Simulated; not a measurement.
Nb$_{2}$F$_{2}$N:
```yaml
crystal:
  lattice:
    - [2.91481, 0.00000, 0.00000]
    - [-1.45740, 2.52430, 0.00000]
    - [0.00000, 0.00000, 38.00000]
  atoms:
    - { symbol: F, position: [0.33333, 0.66667, 0.42392] }
    - { symbol: Nb, position: [0.66667, 0.33333, 0.46309] }
    - { symbol: N, position: [0.00000, 0.00000, 0.50000] }
    - { symbol: Nb, position: [0.33333, 0.66667, 0.53691] }
    - { symbol: F, position: [0.66667, 0.33333, 0.57608] }
```
The layer is periodic in x and y and isolated along z.

Relaxed with PBE.

**Question.** All from DFT-PBE with PAW potentials, unless another level is named. Give the electronic character.

**Answer.** metallic.

**Question.** What about the work function?

**Answer.** 5.03 eV.

**Question.** Give the gap with spin–orbit coupling.

**Answer.** none.

Space group P-3m1 (M2XT2 MXene (fcc sites)-type). The layer was typed in or built on a layer type; whether it exists free-standing was not checked. Symmetry was held in the PBE relaxation; whether a distortion lowers the energy is not shown. The workflow began spin-polarised and lost its moments. Scalar-relativistic: spin–orbit coupling is off unless named, which matters more the heavier the elements.

Potentials: the later of the program's two PAW sets.
